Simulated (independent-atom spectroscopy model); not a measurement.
Simulated ion backscattering from a thin film (Rutherford cross sections with L'Ecuyer screening, mean atomic weights, no energy loss or resonances); ideal resolution, and atoms about as light as the ion give no peak. Conditions: 2 MeV ⁷Li ions, scattering angle 165°.

**Question.** Which composition gives this spectrum?

```
energy (keV)  relative intensity
        1572               100.0
        1636                32.6
        1733                61.3
```

In this model the signal per atom, relative to the largest, is 0.408 for the peak at 1572, 0.532 for the peak at 1636, 1.00 for the peak at 1733.

A. Ba₂In₂Ir
B. BaIn₂Ir
C. BaIn₉Ir₂
D. BaIn₄Ir

**Answer.** D. Assignments: 1572 In, 1636 Ba, 1733 Ir. Intensity over signal per atom gives In 100.0/0.408 ≈ 250, Ba 32.6/0.532 ≈ 61, Ir 61.3/1.00 ≈ 61, in the ratio 4 : 1 : 1.
